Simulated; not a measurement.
An input:

Input:
```yaml
crystal:
  lattice:
    - [5.9121328561, 0.0, 0.0]
    - [0.0, 6.8846923149, 0.0]
    - [0.0, 0.0, 5.4769722218]
  atoms:
    - { symbol: Mg, position: [0.5832205474, 0.8754826165, 0.9928957785] }
    - { symbol: Mg, position: [0.4167794526, 0.1245173835, 0.4928957785] }
    - { symbol: Mg, position: [0.9167794526, 0.3754826165, 0.4928957785] }
    - { symbol: Mg, position: [0.0832205474, 0.6245173835, 0.9928957785] }
    - { symbol: Sn, position: [0.5832091616, 0.3742608798, 0.9957317844] }
    - { symbol: Sn, position: [0.4167908384, 0.6257391202, 0.4957317844] }
    - { symbol: Sn, position: [0.9167908384, 0.8742608798, 0.4957317844] }
    - { symbol: Sn, position: [0.0832091616, 0.1257391202, 0.9957317844] }
    - { symbol: N, position: [0.5786305254, 0.3777916158, 0.3751493958] }
    - { symbol: N, position: [0.4213694746, 0.6222083842, 0.8751493958] }
    - { symbol: N, position: [0.9213694746, 0.8777916158, 0.8751493958] }
    - { symbol: N, position: [0.0786305254, 0.1222083842, 0.3751493958] }
    - { symbol: N, position: [0.5850967157, 0.8725669741, 0.3772230414] }
    - { symbol: N, position: [0.4149032843, 0.1274330259, 0.8772230414] }
    - { symbol: N, position: [0.9149032843, 0.3725669741, 0.8772230414] }
    - { symbol: N, position: [0.0850967157, 0.6274330259, 0.3772230414] }
kpoints:
  mp_grid: { grid: [3, 3, 3] }
hamiltonian:
  xc: hse06
  pseudopotentials: { kind: paw }
scf:
  n_extra_bands: 16
  occupations: { method: fixed }
output:
  eigenvalues: true
  eigenstates:
    e_range: [-9.0, 9.7]
    kpoints:
      - [0.0, 0.0, 0.0]  # VBM
      - [0.0, 0.0, 0.0]  # CBM
      - [0.0, 0.0, 0.0]  # GAMMA
      - [0.5, 0.0, 0.0]  # X
      - [0.0, 0.0, 0.5]  # Z
      - [0.5, 0.0, 0.5]  # U
      - [0.0, 0.5, 0.0]  # Y
      - [0.5, 0.5, 0.0]  # S
      - [0.0, 0.5, 0.5]  # T
      - [0.5, 0.5, 0.5]  # R
```

Q: How many symmetry operations and irreducible k-points will the run report?

A: 4 operations, 8 of 27 k-points.

Q: With a cutoff of 420 eV, how many plane waves at Γ?

A: 4371.

It took about 13 core-minutes (a rough figure) on shared server cores.

The points marked VBM and CBM come from a semilocal run.

Space group Pna2_1. Symmetry was held in the PBEsol relaxation. Spin–orbit coupling is left out wherever it is not named.

Potentials: the later of the program's two PAW sets.

The program is a plane-wave DFT code.
